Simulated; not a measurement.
**BePd: stiffness from a series of strains**

```xyz
2
Lattice="2.8130 0.0000 0.0000 0.0000 2.8130 0.0000 0.0000 0.0000 2.8130" Properties=species:S:1:pos:R:3 pbc="T T T"
Be    0.0000    0.0000    0.0000
Pd    1.4065    1.4065    1.4065
```

Atoms are numbered in the order listed.

The cell comes from COD entry 9008808, which wasn't checked; take it as a given geometry.

Spin polarisation is left out, and whether a magnetic state lies lower isn't shown here.

Theory: DFT, LDA, all-electron LAPW, scalar-relativistic.

Numerical set-up: a Γ-centred 12×12×12 k mesh, Fermi–Dirac smearing of 0.08 eV, basis error target 1 meV/atom, no spin polarisation.

The strain is applied along the Cartesian axes of the cell as listed (γ is the engineering shear, twice εxy = εyz = εzx). Fractional coordinates are held (clamped ions).

σ is the change of stress from the unstrained cell, whose pressure is -7.99 GPa (positive in compression); in σ tension is positive, so slopes are stress–strain coefficients at that pressure. In a metal the k mesh adds noise.

Only quantities that a quadratic follows smoothly over the whole series are listed; rougher ones are left out.

```csv
γ,σxy (GPa)
-0.0200,-1.50
0.0000,0.00
0.0100,0.62
0.0200,1.23
```

Question: Fit the series and read off the stiffness at zero strain.

Answer: Least-squares fits y = p0 + p1 x + p2 x² to the rows give σxy (GPa): p1 = 68, p2 = -310. So C44 (clamped ions) = 68 GPa.

Question: One run, at γ = -0.0100, is withheld. Predict its row.

Answer: The fits give -0.72; the run gave -0.70.

Timing: 5 timed runs behind this (inputs of 2 atoms) needed 18 to 26 s of wall time each (median 25 s), on one thread of Arm Neoverse V1. Launch command: `dft run input.yaml --threads 1 --pin off --max-ram 3072MiB --backend cpu --events-out ev --progress --plain --runs-dir out`. The hosts were shared, so the times are rough. The program was a development build.
